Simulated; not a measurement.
Zn2SnO4 (hypothetical normal spinel)

```xyz
14
Lattice="0.0000 4.3184 4.3184 4.3184 0.0000 4.3184 4.3184 4.3184 0.0000" Properties=species:S:1:pos:R:3 pbc="T T T"
Zn     5.3980     5.3980     5.3980
Zn     5.3980     3.2388     3.2388
Zn     3.2388     5.3980     3.2388
Zn     3.2388     3.2388     5.3980
Sn     2.1592     2.1592     2.1592
Sn     0.0000     0.0000     0.0000
O      7.4924     7.4924     7.4924
O      7.4924     5.4627     5.4627
O      5.4627     7.4924     5.4627
O      5.4627     5.4627     7.4924
O      3.3035     3.3035     3.3035
O      3.3035     5.3332     5.3332
O      5.3332     3.3035     5.3332
O      5.3332     5.3332     3.3035
```

This relaxed cell (volume V₀) is scaled evenly in all directions, its shape held. The atoms relax within the cell's symmetry.

All values below come from PBEsol (plane waves to 420 eV, PAW, scalar-relativistic). k mesh 6×6×6 (Γ-centred), Fermi-Dirac smearing 0.05 eV. Energies are smeared free energies. In this cell all Sn is tetrahedral and all Zn octahedral. This cation order is hypothetical: real Zn2SnO4 is an inverse spinel, with Zn on the tetrahedral sites and Zn and Sn sharing the octahedral ones. Zn2SnO4 was relaxed with its symmetry unable to fall. ΔE is measured from the relaxed starting cell.

Task: Estimate the ΔE (meV/atom) for V/V₀ = 0.900, 0.980, 1.020, 1.060, 1.100.

Result: 
```tsv
V/V₀	ΔE (meV/atom)
0.900	73.3
0.980	2.5
1.020	2.3
1.060	19.4
1.100	50.3
```

(Under strain, the slope of the energy per volume gives the stress and its curvature an elastic modulus.)
